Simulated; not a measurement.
The following input was run with an electronic-structure code.

```yaml
crystal:
  lattice:
    - [2.837158837, 0.0, 0.0]
    - [0.0, 3.1369540159, 0.0]
    - [0.0, 0.0, 5.1958226934]
  atoms:
    - { symbol: Mo, position: [0.5, 0.5, 0.1332375731] }
    - { symbol: Hf, position: [0.5, 0.0, 0.6687318556] }
    - { symbol: C, position: [0.0, 0.0, 1.0155884162] }
    - { symbol: C, position: [0.0, 0.5, 0.515744145] }
basis:
  ecutwfc: 420
kpoints:
  mp_grid: { grid: [14, 14, 8] }
hamiltonian:
  xc: pbesol
scf:
  occupations: { method: gaussian, width: 0.1 }
output:
  forces: true
  stress: true
  eigenvalues: true
```

Launched with
```bash
dft run input.yaml --threads 1 --pin off --max-ram 1331MiB --backend cpu --events-out ev --progress --plain --runs-dir out
```

Theory: DFT PBEsol, scalar-relativistic, plane waves, PAW.

From the run's log, abridged:

```
Pseudopotentials: kind: paw
Pseudopotential: Mo, paw, valence charge 14, recommended cutoff 420 eV (normal)
Pseudopotential: Hf, paw, valence charge 26, recommended cutoff 420 eV (normal)
Pseudopotential: C, paw, valence charge 4, recommended cutoff 420 eV (normal)
Functional definition: PBEsol
Crystal: 4 atoms, lattice volume = 46.243 Å³
Basis set: ecut = 420 eV, 907 PW (Γ), exchange–correlation on 40×48×72 points (8 copies of the dense FFT grid, shifted against one another)
Bands: 29, of which v1, the nominal top of the filled ones, is band 24 counted from 1 (23 counted from 0)
Symmetry: 4 space group operations
Space group: Pmm2 (ITA 25), of the structure as read, at distance tolerance 3.6e-5 Å
k-points: 320 of 1568 (time reversal used)
Initial density: superposition of atomic densities (neutral atoms: chi_scale 0, normalization atom), corrected by the library's trained network
Initial wavefunctions: pseudopotential atomic-orbital guess
Functional: x = pbesol(κ = 0.804, μ = 0.12345679), c = pbesol(β = 0.046)
SCF iter   1: F=—  HF=-20988.439136 eV  |F-HF|=—  |Δ(HF+E_count)|=         —  Δρ=1.59e-2  dr2=1.29e-1  ethr=1.77e-3  ⟨swp⟩=5.4  Hψ=35745  notcnv=0
SCF iter   2: F=—  HF=-20988.423874 eV  |F-HF|=—  |Δ(HF+E_count)|=   1.53e-2  Δρ=8.73e-3  dr2=3.97e-2  ethr=2.69e-4  ⟨swp⟩=1.0  Hψ=11840  notcnv=0
SCF iter   3: F=—  HF=-20988.417363 eV  |F-HF|=—  |Δ(HF+E_count)|=   6.51e-3  Δρ=1.15e-3  dr2=7.25e-4  ethr=8.27e-5  ⟨swp⟩=2.0  Hψ=12369  notcnv=0  defer=1
SCF iter   4: F=—  HF=-20988.417408 eV  |F-HF|=—  |Δ(HF+E_count)|=   4.50e-5  Δρ=5.77e-4  dr2=1.34e-4  ethr=1.51e-6  ⟨swp⟩=2.0  Hψ=16523  notcnv=0  defer=1
SCF iter   5: F=—  HF=-20988.417190 eV  |F-HF|=—  |Δ(HF+E_count)|=   2.17e-4  Δρ=1.88e-4  dr2=1.26e-5  ethr=2.79e-7  ⟨swp⟩=2.0  Hψ=16518  notcnv=0  defer=1
SCF iter   6: F=—  HF=-20988.417197 eV  |F-HF|=—  |Δ(HF+E_count)|=   6.30e-6  Δρ=5.21e-5  dr2=1.15e-6  ethr=2.63e-8  ⟨swp⟩=2.3  Hψ=15063  notcnv=0  defer=3
SCF iter   7: F=-20988.417196 eV  HF=-20988.417197 eV  |F-HF|=5.32e-8  |Δ(HF+E_count)|=   1.21e-7  Δρ=1.28e-5  dr2=8.73e-8  ethr=2.08e-10  ⟨swp⟩=4.6  Hψ=40269  notcnv=0
SCF 1 converged in 7 iterations: F = -20988.417196 eV  dr2 = 8.73e-8
SCF converged after 7 iterations
Free energy (F): -20988.417196 eV
Harris-Foulkes:  -20988.417197 eV  (|F-HF|=5.32e-8)
Internal energy: -20988.402433 eV  (E = F + TS)
E sigma→0 (E₀):  -20988.409814 eV
Entropy (-TS):   -0.014764 eV (-3.691 meV/atom)
Fermi energy:    19.171594 eV
--- Per-component energies (eV) ---
  E_band       = 67.707154
  E_kinetic    = 1044.788111
  E_local      = -6459.446687  (includes V_loc(G=0)·N_el)
  E_nonlocal   = -1039.743705
  E_hartree    = 2939.973674
  E_xc         = -577.640866
  E_vxc        = -615.963857  (∫ρ·V_xc dr)
  E_paw        = -10142.351555  (= ΣΔE_a)
  E_vpaw       = 1258.137317  (= ΣTr[D̂ρ^β])
  E_aug_tail   = 0.000072  (compensation charges beyond the density's cutoff)
  E_ewald      = -6755.484068
  E_core_change = 1.502592  (= ΣΔE_core)
  E_smearing   = -0.014764  (= −TS)
--- Forces (eV/Å), atoms counted from 1 ---
  atom   1  Mo     0.00000000     0.00000000     3.59866252
  atom   2  Hf     0.00000000     0.00000000    -2.05450187
  atom   3  C      0.00000000     0.00000000     0.70584498
  atom   4  C      0.00000000     0.00000000    -2.25029945
--- Stress (GPa, compression-positive) ---
        6.569330       0.000000       0.000000
        0.000000      -5.852098       0.000000
        0.000000       0.000000       0.258641
  P = ⅓ Tr σ = 0.3253 GPa (3.253 kbar)
--- Band table (eV; the first three rows and the last of 320) ---
  k-point 0: bands = ["-41.7633", "-41.3058", "-15.8771", "-15.8307", "-15.4905", "-10.3077", "-9.9148", "-9.4903", "6.5623", "8.6495", "8.7662", "8.7743", "8.7945", "8.8016", "8.8268", "8.8588", "9.2116", "14.1567", "15.9309", "16.5351", "16.9867", "17.7344", "18.0104", "19.1431", "20.5690", "20.6510", "22.5826", "22.5994", "23.4592"]
  k-point 1: bands = ["-41.7629", "-41.3063", "-15.8746", "-15.8306", "-15.4905", "-10.3137", "-9.9153", "-9.4904", "6.6423", "8.6286", "8.7657", "8.7739", "8.7945", "8.8014", "8.8268", "8.8586", "9.1385", "14.1845", "15.9615", "16.5970", "16.8751", "17.7824", "18.0509", "19.0894", "20.3899", "20.6535", "22.5573", "22.7322", "23.4962"]
  k-point 2: bands = ["-41.7619", "-41.3073", "-15.8685", "-15.8303", "-15.4904", "-10.3283", "-9.9164", "-9.4907", "6.8673", "8.5319", "8.7655", "8.7728", "8.7946", "8.8012", "8.8268", "8.8583", "8.9733", "14.2984", "15.9516", "16.6185", "16.7622", "17.9157", "18.2023", "18.9405", "20.0033", "20.6596", "22.4598", "23.0298", "23.4981"]
  k-point 319: bands = ["-41.6605", "-41.1979", "-16.1646", "-16.0440", "-15.7471", "-10.6772", "-10.2798", "-10.0769", "8.3262", "8.6350", "8.7527", "8.7800", "8.7967", "8.8491", "8.8669", "8.9361", "9.6970", "14.2863", "15.0728", "15.7118", "16.3546", "16.5816", "17.1765", "19.5336", "20.0203", "22.0183", "23.6728", "24.1931", "25.4098"]
```

Self-consistency was reached.

Spin–orbit coupling is left out, which can shift energies with elements as heavy as these.

Run time: the PBEsol single point behind this (4 atoms in its input) needed 44 s (wall time) on one thread (processor not recorded). The program was a development build.
